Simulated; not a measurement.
A starting guess for SnO:

```xyz
4
Lattice="3.5127 0.0000 0.0000 -1.7564 3.0421 0.0000 0.0000 0.0000 4.8959" Properties=species:S:1:pos:R:3 pbc="T T T"
Sn     0.0000     0.0000     0.0000
Sn     0.0000     0.0000     2.4479
O      0.0000     2.0281     1.2240
O      1.7564     1.0140     3.6719
```

What pressure does DFT-PBE with PAW potentials find here?

50.4 GPa.

Cell and atoms are relaxed under the start's symmetry. What changes?

The volume grows by 28.3 % and the energy changes by -719 meV/atom; space group P6_3/mmc. Structure at the end of this first relaxation, on a coarse k-mesh:
```xyz
4
Lattice="3.4671 0.0000 0.0000 -1.7335 3.0026 0.0000 0.0000 0.0000 6.4484" Properties=species:S:1:pos:R:3 pbc="T T T"
Sn     0.0000     0.0000     0.0000
Sn     0.0000     0.0000     3.2242
O      0.0000     2.0017     1.6121
O      1.7335     1.0009     4.8363
```

The cell is a constructed one: a structure type filled with these elements; neither database checked (COD, Materials Project) lists it. It is not the phase usual at ambient conditions (space group No. 129). The PBE relaxation kept the symmetry of its start; whether a distortion lowers the energy is not shown. Scalar-relativistic: spin–orbit coupling is off unless named, which matters more the heavier the elements.

Potentials: the later of the program's two PAW sets.
